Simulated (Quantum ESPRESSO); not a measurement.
**Quadrupole interaction in Na2WO4 (changed cell)**

```
CELL_PARAMETERS angstrom
      0.00000     4.49207     4.62819
      4.49207     0.00000     4.62819
      4.49207     4.49207     0.00000
ATOMIC_POSITIONS crystal
  Na 0.12500 0.62500 0.62500
  Na 0.62500 0.62500 0.12500
  Na 0.62500 0.12500 0.62500
  Na 0.62500 0.62500 0.62500
  W  0.25000 0.25000 0.25000
  W  0.00000 0.00000 0.00000
  O  0.90741 0.36575 0.36342
  O  0.88658 0.88658 0.34259
  O  0.36575 0.90741 0.36342
  O  0.88658 0.88658 0.88425
  O  0.36342 0.36342 0.36575
  O  0.88425 0.34259 0.88658
  O  0.36342 0.36342 0.90741
  O  0.34259 0.88425 0.88658
```
The cell was made here from a computed Materials Project entry: strained by +2 % along the cube axis and by -1 % across it, atoms relaxed (PBE without dispersion, pw.x of a modified build of Quantum ESPRESSO, symmetry kept). The parent is Na2WO4 in Fd-3m; whether this form has been observed was not checked. Stability against distortions was not tested. The run has no spin polarisation.

Principal values are ordered |Vxx| ≤ |Vyy| ≤ |Vzz|, η = (Vxx − Vyy)/Vzz, and C_Q = eQVzz/h is given by its size. Cores are frozen. Against all-electron runs on small test molecules, this scheme's |Vzz| missed by −2 to +6 % on O. Na, W had no test against all-electron runs. Spin–orbit coupling is left out, a limit on W. The structure is static (0 K, no zero-point motion).

Quadrupole moments taken as inputs (sizes, barn, from the tables of PySCF and pymatgen): ²³Na 0.104, ¹⁷O 0.0256.

Problem. What do the calculations give at each independent site (field gradients by a PBE PAW density (pw.x of Quantum ESPRESSO, JTH datasets) with the all-electron reconstruction of Petrilli and co-workers, 30 Ha, k-mesh 4×4×4 through Γ)?

Solution. 
```tsv
site	site symmetry	Vzz (10²¹ V/m²)	η_Q	∣C_Q∣ (MHz)
Na (atoms 1, 2, 3, 4)	2/m	1.04	0.36	2.60 (²³Na)
W (atoms 5, 6)	-4m2	-3.18	0.00	–
O (atoms 7, 8, 9, 10, 11, 12, …)	m	2.05	0.06	1.27 (¹⁷O)
```
